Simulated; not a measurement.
Input and command of a calculation (plane waves; scalar-relativistic PAW potentials unless the input names others):

```yaml
crystal:
  lattice:
    - [4.721604143, 0.0, 0.0]
    - [-2.3608020715, 4.0890291345, 0.0]
    - [0.0, 0.0, 4.9488020468]
  atoms:
    - { symbol: Ta, position: [0.0, 0.0, 0.5] }
    - { symbol: Ta, position: [0.3333333333, 0.6666666667, 0.0] }
    - { symbol: Ta, position: [0.6666666667, 0.3333333333, 0.0] }
    - { symbol: W, position: [0.0, 0.0, 0.0] }
basis:
  ecutwfc: 420
kpoints:
  mp_grid: { grid: [12, 12, 10] }
hamiltonian:
  xc: pbe
scf:
  occupations: { method: gaussian, width: 0.1 }
  max_iter: 80
output:
  forces: true
  eigenvalues: true
  stress: true
total_charge: 6
```

```bash
dft run input.yaml --threads 1 --pin off --max-ram 2560MiB --backend cpu --events-out ev --progress --plain --runs-dir out
```

Abridged log:
```
Basis set: ecut = 420 eV, 1871 PW (Γ), exchange–correlation on 64×64×72 points (8 copies of the dense FFT grid, shifted against one another)
Bands: 29, of which v1, the nominal top of the filled ones, is band 24 counted from 1 (23 counted from 0)
Symmetry: 24 space group operations
k-points: 114 of 1440
SCF iter   1: F=—  HF=-40288.154936 eV  |F-HF|=—  |Δ(HF+E_count)|=         —  Δρ=2.55e-1  dr2=1.32e2  ethr=1.77e-3  ⟨swp⟩=7.9  Hψ=16490  notcnv=0
SCF iter   2: F=—  HF=-40264.366177 eV  |F-HF|=—  |Δ(HF+E_count)|=    2.38e1  Δρ=1.22e-1  dr2=3.41e1  ethr=1.77e-3  ⟨swp⟩=5.8  Hψ=10611  notcnv=0  defer=120
SCF iter   3: F=—  HF=-40258.552422 eV  |F-HF|=—  |Δ(HF+E_count)|=    5.81e0  Δρ=6.58e-2  dr2=1.37e1  ethr=1.77e-3  ⟨swp⟩=5.6  Hψ=8988  notcnv=0  defer=79
SCF iter   4: F=—  HF=-40254.676629 eV  |F-HF|=—  |Δ(HF+E_count)|=    3.88e0  Δρ=2.72e-2  dr2=2.66e0  ethr=1.77e-3  ⟨swp⟩=5.8  Hψ=9652  notcnv=1  defer=62
SCF iter   5: F=—  HF=-40254.015862 eV  |F-HF|=—  |Δ(HF+E_count)|=   6.61e-1  Δρ=9.33e-3  dr2=1.44e-1  ethr=1.77e-3  ⟨swp⟩=5.0  Hψ=7610  notcnv=0  defer=49
SCF iter   6: F=—  HF=-40254.063707 eV  |F-HF|=—  |Δ(HF+E_count)|=   4.78e-2  Δρ=4.44e-3  dr2=7.74e-2  ethr=3.06e-4  ⟨swp⟩=3.4  Hψ=5093  notcnv=0  defer=34
SCF iter   7: F=—  HF=-40254.071771 eV  |F-HF|=—  |Δ(HF+E_count)|=   8.06e-3  Δρ=1.44e-3  dr2=7.66e-3  ethr=1.65e-4  ⟨swp⟩=2.1  Hψ=3894  notcnv=0  defer=34
SCF iter   8: F=—  HF=-40254.075894 eV  |F-HF|=—  |Δ(HF+E_count)|=   4.12e-3  Δρ=3.93e-4  dr2=3.01e-4  ethr=1.63e-5  ⟨swp⟩=2.2  Hψ=4200  notcnv=0  defer=33
SCF iter   9: F=—  HF=-40254.076451 eV  |F-HF|=—  |Δ(HF+E_count)|=   5.57e-4  Δρ=7.65e-5  dr2=6.04e-6  ethr=6.41e-7  ⟨swp⟩=2.9  Hψ=4458  notcnv=0  defer=33
SCF iter  10: F=—  HF=-40254.076460 eV  |F-HF|=—  |Δ(HF+E_count)|=   9.34e-6  Δρ=1.98e-5  dr2=5.57e-7  ethr=1.29e-8  ⟨swp⟩=3.6  Hψ=6197  notcnv=0  defer=35
SCF iter  11: F=-40254.076461 eV  HF=-40254.076461 eV  |F-HF|=6.78e-8  |Δ(HF+E_count)|=   1.50e-6  Δρ=4.32e-6  dr2=2.72e-8  ethr=2.13e-10  ⟨swp⟩=14.8  Hψ=21240  notcnv=0
SCF 1 converged in 11 iterations: F = -40254.076461 eV  dr2 = 2.72e-8
SCF converged after 11 iterations
Free energy (F): -40254.076461 eV
Harris-Foulkes:  -40254.076461 eV  (|F-HF|=6.78e-8)
Internal energy: -40254.042062 eV  (E = F + TS)
E sigma→0 (E₀):  -40254.059262 eV
Entropy (-TS):   -0.034399 eV (-8.600 meV/atom)
Fermi energy:    12.670318 eV
--- Forces (eV/Å), atoms counted from 1 ---
  atom   1  Ta     0.00000000     0.00000000     0.00000000
  atom   2  Ta     0.00000000     0.00000000     0.00000000
  atom   3  Ta     0.00000000     0.00000000     0.00000000
  atom   4  W      0.00000000     0.00000000     0.00000000
--- Stress (GPa, compression-positive) ---
       44.431106       0.000000       0.000000
        0.000000      44.431106       0.000000
        0.000000       0.000000      36.996181
  P = ⅓ Tr σ = 41.9528 GPa (419.528 kbar)
```

Q: What should be changed?

A: The fault is a net charge on a solid that should be neutral, 6 electrons a cell too few, offset by a uniform background, so that energy and pressure hang on that convention (total_charge: not typed → 6, the first being the value of the sound run). Setting it back cures it. The run converged all the same, with a total energy on another zero, pressure 41.95 GPa (with the neutralising background of the charged cell), largest force 0.000 eV/Å, no gap on the mesh, so convergence alone doesn't show that an input is right. A reference run on usual settings, whose relaxation ended at this geometry, converged, and the end of its own relaxation has pressure 0.01 GPa, largest force 0.000 eV/Å, no gap on the mesh.

Time: 30 s on 1 thread of Arm Neoverse V2, with other jobs on the host, peak memory 0.49 GiB.